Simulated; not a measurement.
Relaxing Fe2Ni5Pb

Level of theory: DFT PBE, scalar-relativistic, plane waves, PAW. Settings: 420 eV cutoff, 8×8×8 k-mesh, Gaussian smearing of 0.10 eV, collinear spin.

What was changed: 1 of 6 Ni sites taken by Pb, cell and atoms relaxed.

Spin-orbit coupling is left out, which matters for the bands and energies of heavy elements.

Command:

```bash
dft run input.yaml --threads 1 --pin off --max-ram 2560MiB --backend cpu --events-out ev --progress --plain --runs-dir out
```

Input:

```yaml
crystal:
  lattice:
    - [-3.7451536427, 3.7451536427, 0.0]
    - [0.0, 3.7451536427, -3.7451536427]
    - [-3.7451536427, 0.0, -3.7451536427]
  atoms:
    - { symbol: Fe, position: [0.0, 0.0, 0.0], spin: 3.223 }
    - { symbol: Fe, position: [0.5, 0.5, 0.5], spin: 3.223 }
    - { symbol: Ni, position: [0.0, 0.5, 0.0], spin: 0.75 }
    - { symbol: Ni, position: [0.5, 0.0, 0.5], spin: 0.75 }
    - { symbol: Pb, position: [0.5, 0.0, 0.0] }
    - { symbol: Ni, position: [0.0, 0.5, 0.5], spin: 0.75 }
    - { symbol: Ni, position: [0.0, 0.0, 0.5], spin: 0.75 }
    - { symbol: Ni, position: [0.5, 0.5, 0.0], spin: 0.75 }
basis:
  ecutwfc: 420
kpoints:
  mp_grid: { grid: [8, 8, 8] }
hamiltonian:
  xc: pbe
scf:
  occupations: { method: gaussian, width: 0.1 }
output:
  forces: true
  stress: true
  eigenvalues: true
  populations: true
magnetization:
  spin_polarized: true
relax:
  adjacent_minimum: "off"
  f_tol: 0.015
  max_steps: 60
  cell: { stress_tol: 0.15 }
```

F is the free energy. Steps run on the plane waves of an earlier cell, but the last one, and at times one on the way, on a freshly chosen basis, so a repeated geometry can differ a little in energy.

Steps:

| step | F − F(1) (eV) | largest force component (eV/Å) | V (Å³/atom) | P (GPa) |
| --- | --- | --- | --- | --- |
| 1 | 0.0000 | 0.000 | 13.133 | -3.87 |
| 2 | -0.0367 | 0.000 | 12.844 | -0.67 |
| 3 | -0.0387 | 0.000 | 12.780 | 0.11 |
| 4 | -0.0389 | 0.000 | 12.791 | -0.01 |
| 5 | -0.0379 | 0.000 | 12.791 | 0.01 |

Relaxed structure:

```
CELL_PARAMETERS angstrom
-3.73102 3.73102 0.00000
0.00000 3.73102 -3.67545
-3.73102 0.00000 -3.67545
ATOMIC_POSITIONS crystal
Fe 0.00000 0.00000 0.00000
Fe 0.50000 0.50000 0.50000
Ni 0.00000 0.50000 0.00000
Ni 0.50000 0.00000 0.50000
Pb 0.50000 0.00000 0.00000
Ni 0.00000 0.50000 0.50000
Ni 0.00000 0.00000 0.50000
Ni 0.50000 0.50000 0.00000
```

The structure is tetragonal, space group I4/mmm (No. 139). Conventional cell: a = 5.276 Å, b = 5.276 Å, c = 7.351 Å, α = 90.00°, β = 90.00°, γ = 90.00°. Fe (site symmetry mmm) is surrounded by 10 Ni at 2.62 to 2.64 Å and 2 Pb at 2.64 Å. Around Ni (site symmetry 2/m) lie 2 Pb at 2.62 Å and 4 Fe at 2.62 Å and 6 Ni at 2.62 to 2.64 Å. Around Pb (site symmetry 4/mmm) lie 8 Ni at 2.62 Å and 4 Fe at 2.64 Å. Around Ni (site symmetry 4/mmm) lie 8 Ni at 2.62 Å and 4 Fe at 2.64 Å.

The run converged. The run took 5 min on 1 thread of Intel(R) Xeon(R) 6975P-C (Granite Rapids) (shared host), peak memory 1.1 GiB.